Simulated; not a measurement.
Input:

Input:
```yaml
crystal:
  lattice:
    - [2.5295494314, 1.656839545, 0.0]
    - [-2.5295494314, 1.656839545, 0.0]
    - [-0.2481110797, 0.0, 6.611777255]
  atoms:
    - { symbol: F, position: [0.9108765828, 0.404259989, 0.5951873077] }
    - { symbol: F, position: [0.0891234172, 0.595740011, 0.4048126923] }
    - { symbol: F, position: [0.404259989, 0.9108765828, 0.9048126923] }
    - { symbol: F, position: [0.595740011, 0.0891234172, 0.0951873077] }
kpoints:
  mp_grid: { grid: [10, 10, 4] }
  band_path:
    path:
      - [[0.0, 0.0, 0.0], [0.3574052974, 0.3574052974, 0.0]]  # Γ-C
      - [[-0.3574052974, 0.6425947026, 0.0], [-0.5, 0.5, 0.0], [0.0, 0.0, 0.0], [-0.5, 0.5, 0.5], [-0.354325675, 0.645674325, 0.5]]  # C_2-Y_2-Γ-M_2-D
      - [[0.354325675, 0.354325675, 0.5], [0.0, 0.0, 0.5], [0.0, 0.0, 0.0]]  # D_2-A-Γ
      - [[0.0, 0.5, 0.5], [0.0, 0.0, 0.0], [0.0, 0.5, 0.0]]  # L_2-Γ-V_2
      - [VBM, CBM]
    npoints: 12
hamiltonian:
  xc: r2scan
  dispersion: d4
  pseudopotentials: { kind: paw }
scf:
  n_extra_bands: 8
  convergence: { dr2_threshold: 0.0000000001 }
  occupations: { method: fixed }
checkpoint: { write: static.run }
output:
  forces: true
  stress: true
  eigenvalues: true
  cutoff_correction: 700 eV
  dos:
    e_range: [-15.0, 12.0]
    de: 0.05
    nscf_kmesh: { grid: [15, 15, 7] }
    projected: { site_lists: { cell: [F] } }
```

Output (shortened):

```
Pseudopotential: F, paw, valence charge 7
Functional definition: r2SCAN
Crystal: 4 atoms, lattice volume = 55.421 Å³
Basis set: ecut = 500 eV, 1413 PW (Γ), exchange–correlation on 96×96×200 points (64 copies of the dense FFT grid, shifted against one another)
Bands: 22, of which v1, the nominal top of the filled ones, is band 14 counted from 1 (13 counted from 0)
Symmetry: 4 space group operations
Space group: C2/c (ITA 15), of the structure as read, at distance tolerance 3.8e-5 Å
k-points: 117 of 400
SCF iter   1: F=—  HF=-3227.671358 eV  |F-HF|=—  |Δ(HF+E_count)|=         —  Δρ=6.50e-3  dr2=7.71e-3  dr2_τ=2.33e-1  ethr=1.77e-3  ⟨swp⟩=5.0  Hψ=9949  notcnv=0  defer=702
preconditioner: auto → none
SCF iter   2: F=—  HF=-3227.691441 eV  |F-HF|=—  |Δ(HF+E_count)|=   2.01e-2  Δρ=3.36e-3  dr2=1.14e-3  dr2_τ=4.80e-4  ethr=2.75e-5  ⟨swp⟩=2.0  Hψ=5382  notcnv=0  defer=702
SCF iter   3: F=—  HF=-3227.692291 eV  |F-HF|=—  |Δ(HF+E_count)|=   8.50e-4  Δρ=9.30e-4  dr2=1.45e-4  dr2_τ=4.62e-5  ethr=4.06e-6  ⟨swp⟩=3.0  Hψ=4127  notcnv=0  defer=702
SCF iter   4: F=—  HF=-3227.692381 eV  |F-HF|=—  |Δ(HF+E_count)|=   8.98e-5  Δρ=7.88e-5  dr2=1.29e-6  dr2_τ=5.76e-7  ethr=5.18e-7  ⟨swp⟩=2.0  Hψ=3659  notcnv=0  defer=702
SCF iter   5: F=—  HF=-3227.692383 eV  |F-HF|=—  |Δ(HF+E_count)|=   1.42e-6  Δρ=1.77e-5  dr2=4.84e-8  dr2_τ=2.18e-8  ethr=4.60e-9  ⟨swp⟩=2.0  Hψ=3867  notcnv=0  defer=319
SCF iter   6: F=—  HF=-3227.692383 eV  |F-HF|=—  |Δ(HF+E_count)|=   5.83e-8  Δρ=4.42e-6  dr2=3.65e-9  dr2_τ=1.41e-9  ethr=1.73e-10  ⟨swp⟩=2.0  Hψ=3467  notcnv=0  defer=319
SCF iter   7: F=-3227.692383 eV  HF=-3227.692383 eV  |F-HF|=7.37e-11  |Δ(HF+E_count)|=   2.94e-9  Δρ=5.22e-7  dr2=5.11e-11  dr2_τ=2.27e-11  ethr=1.00e-12  ⟨swp⟩=7.2  Hψ=13187  notcnv=0
SCF 1 converged in 7 iterations: F = -3227.692383 eV  dr2 = 5.11e-11
NSCF: frozen V_eff on 68 k-points
NSCF: frozen V_eff on 68 k-points
NSCF: frozen V_eff on 68 k-points
NSCF: frozen V_eff on 68 k-points
NSCF: frozen V_eff on 58 k-points
NSCF: frozen V_eff on 12 k-points
NSCF: frozen V_eff on 5 k-points
NSCF: frozen V_eff on 5 k-points
NSCF: frozen V_eff on 125 k-points
NSCF: frozen V_eff on 424 k-points
SCF converged after 7 iterations
Free energy (F): -3227.692383 eV
Harris-Foulkes:  -3227.692383 eV  (|F-HF|=7.37e-11)
Internal energy: -3227.692383 eV  (E = F + TS)
E sigma→0 (E₀):  -3227.692383 eV
Estimated correction to a cutoff of 700 eV: -0.034143 eV
Fermi energy:    -3.344146 eV
--- Per-component energies (eV) ---
  E_band       = -333.579454
  E_kinetic    = 813.505954
  E_local      = -2676.535020  (includes V_loc(G=0)·N_el)
  E_nonlocal   = 291.768856
  E_hartree    = 963.980975
  E_xc         = -309.459177
  E_vxc        = -455.361659  (∫ρ·V_xc dr)
  E_paw        = -806.301272  (= ΣΔE_a)
  E_vpaw       = -269.481482  (= ΣTr[D̂ρ^β])
  E_aug_tail   = 0.004133  (compensation charges beyond the density's cutoff)
  E_vtau       = 34.557581  (kinetic-family band-sum trace: ∫τ·v_τ [+ j·A + Jᵃ·Aᵃ] dr)
  E_ewald      = -1504.453589
  E_disp       = -0.077676  (pairwise vdW)
  E_core_change = -0.125566  (= ΣΔE_core)
  E_smearing   =  0.000000  (= −TS)
  E_closure    = 0.000000  (closes the sum)
  Σ components = -3227.692383   (vs F -3227.692383, Δ=0.00e0)
  [band-id]    e_kinetic+e_local+e_nonlocal+2·e_hartree+e_vxc+e_vpaw+e_augmentation_tail+e_vtau = -333.579687   (vs E_band -333.579454, Δ=-2.33e-4)
--- Forces (eV/Å), atoms counted from 1 ---
  atom   1  F     -0.00179846    -0.00178472     0.00568456
  atom   2  F      0.00179846     0.00178472    -0.00568456
  atom   3  F      0.00179846    -0.00178472    -0.00568456
  atom   4  F     -0.00179846     0.00178472     0.00568456
  max |Σ_I F_I| component: 1.73e-18 eV/Å
--- Stress (GPa, compression-positive) ---
        0.009925       0.000000       0.032450
        0.000000      -0.000783       0.000000
        0.032417       0.000000       0.000942
  P = ⅓ Tr σ = 0.0034 GPa (0.034 kbar)
--- Band table (eV; the first three rows and the last of 117) ---
  k-point 0: bands = ["-29.6368", "-29.4768", "-23.0876", "-22.6401", "-9.9681", "-9.0437", "-6.8359", "-6.7855", "-6.6203", "-6.5888", "-3.7715", "-3.4996", "-3.3677", "-3.3441", "0.5561", "1.6168", "7.3737", "9.9734", "11.1953", "17.2251", "19.0294", "20.1130"]
  k-point 1: bands = ["-29.6143", "-29.5012", "-23.0226", "-22.7064", "-9.8457", "-9.1972", "-6.8100", "-6.7668", "-6.6157", "-6.5934", "-3.7465", "-3.5506", "-3.3642", "-3.3476", "0.6999", "1.4442", "7.6467", "9.2653", "12.1376", "15.6963", "20.2280", "20.7096"]
  k-point 2: bands = ["-29.5586", "-29.5586", "-22.8651", "-22.8651", "-9.5359", "-9.5359", "-6.7672", "-6.7672", "-6.6046", "-6.6046", "-3.6613", "-3.6613", "-3.3559", "-3.3559", "1.0583", "1.0583", "8.3463", "8.3463", "13.7712", "13.7712", "20.5841", "20.5841"]
  k-point 116: bands = ["-29.3850", "-29.3850", "-22.7615", "-22.7615", "-9.4444", "-9.4444", "-7.8463", "-7.8463", "-7.0315", "-7.0315", "-3.8360", "-3.8360", "-3.7454", "-3.7454", "1.1927", "1.1927", "12.9560", "12.9560", "13.6558", "13.6558", "17.1699", "17.1699"]
```

Cost: around 60 core-seconds (rough) on shared cores.

The cell was relaxed with r²SCAN+D4 under the symmetry of its start. The substance is a gas or liquid at ambient conditions; this is its low-temperature solid.

Potentials: the later of the program's two PAW sets.

The program is a plane-wave DFT code.
